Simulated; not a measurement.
Computed with DFT PBE, scalar-relativistic, plane waves, PAW. Settings: cutoff 420 eV, Γ-centred meshes spaced at most about 0.3 Å⁻¹, and about 0.25 Å⁻¹ or finer for metals (2π included), Gaussian smearing. No spin polarisation.

These are static total energies at zero pressure.

Two relaxed structures of TlHgSe:

A.

Space group P6_3/mmc (No. 194). a = 5.036 Å, b = 5.036 Å, c = 7.952 Å, α = 90.00°, β = 90.00°, γ = 120.00°
```csv
atom,site,symmetry,x,y,z
Tl,2a,-3m.,0.0000,0.0000,0.5000
Hg,2d,-6m2,0.3333,0.6667,0.7500
Se,2c,-6m2,0.6667,0.3333,0.7500
```

B.

Space group P4/nmm:1 (No. 129). a = 4.255 Å, b = 4.255 Å, c = 9.750 Å, α = 90.00°, β = 90.00°, γ = 90.00°
| atom | site | symmetry | x | y | z |
| --- | --- | --- | --- | --- | --- |
| Tl | 2c | 4mm | 0.5000 | 0.0000 | 0.6404 |
| Hg | 2a | -4m2 | 0.0000 | 0.0000 | 0.0000 |
| Se | 2c | 4mm | 0.5000 | 0.0000 | 0.3276 |

Question: Which would you expect to be lower, and how large is the difference?

Answer: B is lower, by 13 meV/atom. A has space group P6_3/mmc (No. 194), 29.1 Å³/atom and no gap on its mesh; B has space group P4/nmm (No. 129), 29.4 Å³/atom and no gap. Counting Se atoms around Hg and Tl (those within 1.25 times the shortest such distance or 1.15 times the sum of covalent radii, 1.27 where that leaves under three; the shortest distance is added where it exceeds 1.18 times the sum of covalent radii), A has Tl 6 from 3.5 Å, Hg 3 and B has Tl 5, Hg 4 from 3.8 Å. Both come from invented guesses.

For metals, differences of a few meV/atom aren't resolved. No dispersion correction is applied, so the spacing and binding between layers, chains or molecules are poorly described (P4/nmm), and this can change margins and order among such cells. Spin–orbit coupling, which can matter for Hg and Tl, is left out. Cells relaxed within their symmetry can be saddle points.
